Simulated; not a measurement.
Fe3C:
```
CELL_PARAMETERS angstrom
      4.66514     0.00000     0.00000
     -2.33257     4.04013     0.00000
      0.00000     0.00000     4.31674
ATOMIC_POSITIONS crystal
  Fe 0.00000 0.68358 0.50000
  Fe 0.31642 0.00000 0.00000
  Fe 0.31642 0.31642 0.50000
  Fe 0.00000 0.31642 0.00000
  Fe 0.68358 0.00000 0.50000
  Fe 0.68358 0.68358 0.00000
  C  0.66667 0.33333 0.75000
  C  0.33333 0.66667 0.25000
```
The run started spin-polarised and ended ferromagnetic.

Relaxed with r²SCAN.

Question: Map the valence electron density (e/Å³), cut off at 2 on the plane through (0.316, 0.316, 0.500) spanned by u = [1, 0, 1] and v = [-1, 1, 1] in lattice vectors, from plane-wave PAW r²SCAN.

Answer: x is the fraction of u, y of v (the angle between them is 104°; rows are the nearest grid lines); atoms in the plane: Fe at (0.00, 0.00), C at (0.39, 0.36).
```
y \ x   0.000  0.0938  0.188  0.281  0.375  0.469  0.531  0.625  0.719  0.812  0.906   1.00
------  -----  ------  -----  -----  -----  -----  -----  -----  -----  -----  -----  -----
1.00     2.00    2.00  0.899   1.70   1.26  0.541   1.77   2.00  0.457  0.309   2.00   2.00
0.925    2.00   0.446  0.891   1.50  0.796   1.77   2.00   2.00  0.423  0.269   1.09   2.00
0.850   0.201   0.254  0.792  0.779  0.323  0.398  0.660  0.451  0.298  0.321  0.273  0.201
0.775   0.208   0.965   2.00   2.00  0.281  0.203  0.210  0.340   2.00   2.00  0.444  0.208
0.700   0.239   0.572   1.82  0.470  0.253  0.217  0.225  0.708   2.00   2.00  0.348  0.239
0.625   0.256   0.248  0.223  0.253  0.366  0.322  0.259  0.299  0.502  0.308  0.225  0.256
0.550    1.27   0.341  0.217  0.328  0.782  0.374  0.227  0.189  0.189  0.221  0.556   1.27
0.450    1.27   0.310  0.258  0.388  0.741  0.641  0.418  0.313  0.257  0.334   1.54   1.27
0.375   0.256   0.221  0.294  0.937   1.69   1.40  0.597  0.249  0.219  0.264  0.311  0.256
0.300   0.239   0.213  0.314  0.816   1.34  0.659  0.323  0.212  0.290  0.802  0.524  0.239
0.225   0.208   0.199  0.217  0.313  0.492  0.352  0.230  0.211  0.779   2.00  0.653  0.208
0.150   0.201   0.209  0.197  0.290  0.564  0.307  0.185  0.174  0.319  0.401  0.233  0.201
0.0750   2.00    1.07  0.318  0.523  0.526  0.251  0.191  0.217  0.230  0.244  0.367   2.00
0.000    2.00    2.00  0.899   1.70   1.26  0.541   1.77   2.00  0.457  0.309   2.00   2.00
```

The density is the valence pseudo-density with augmentation charge, so density and ELF within about 1 Å of a nucleus are not all-electron values.

Space group P6_322. The first step of the workflow began from a Materials Project structure, measured or hypothetical; the Crystallography Open Database copy checked does not list it. COD files the formula under space group No. 62, so this cell is another polymorph or a model. Whether it is the stable phase at ambient conditions was not checked. The r²SCAN relaxation kept the symmetry of its start; whether a distortion lowers the energy is not shown. The final state is ferromagnetic, chosen from 5 collinear starts compared on coarse meshes (ties went to the first, and starts can fall back to one state), not a proven ground state. Other orbital occupations within this spin state were not tried. For itinerant 3d metals, meta-GGAs of the SCAN family and hybrids are commonly reported to give too large moments.

Potentials: the later of the program's two PAW sets.
